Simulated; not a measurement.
Two-dimensional Ti2COSe, first-principles data

Ti2COSe:
```
CELL_PARAMETERS angstrom
      3.12318     0.00000     0.00000
     -1.56159     2.70475     0.00000
      0.00000     0.00000    37.00000
ATOMIC_POSITIONS crystal
  O  0.00000 0.00000 0.43039
  Ti 0.33333 0.66667 0.45382
  C  0.66667 0.33333 0.48986
  Ti 0.00000 0.00000 0.52074
  Se 0.33333 0.66667 0.56961
```
Free-standing layer in the xy plane with vacuum along z and no interaction between images.

Method: the unnamed program at the PBE level (PAW). Lattice and atoms are relaxed at this level; other levels are named.

Structure:

```
Quantity                                    Result
-------------------------------------  -----------
In-plane lattice                       a = 3.123 Å
Distance between the outermost nuclei       5.15 Å
```

Electronic structure:

```
Property                                                                                      Value
-----------------------------------------  --------------------------------------------------------
Electronic character                                                                       metallic
Work function                              5.04 from the upper, 5.39 eV from the lower vacuum level
Step of the vacuum level across the layer                                                   0.34 eV
Gap with spin–orbit coupling                                                                   none
```

Phonons:

```
Item                                              Result
-----------------------------  -------------------------
Highest zone-centre frequency                   652 cm⁻¹
Dynamical stability at Γ       no clearly imaginary mode
```

Space group P3m1 (Janus MXene-type). The layer was typed in or built on a layer type; whether it exists free-standing was not checked. The cell was relaxed with PBE under the symmetry of its start. No spin polarisation was allowed. Without spin polarisation and U, an open-shell compound can come out a false metal. As this level gives no gap, phonon frequencies hold no LO–TO term and depend on the k-mesh and smearing (Fermi–Dirac, 0.1 eV here). Scalar-relativistic: spin–orbit coupling is off unless named, which matters more the heavier the elements.

Potentials: the later of the program's two PAW sets.
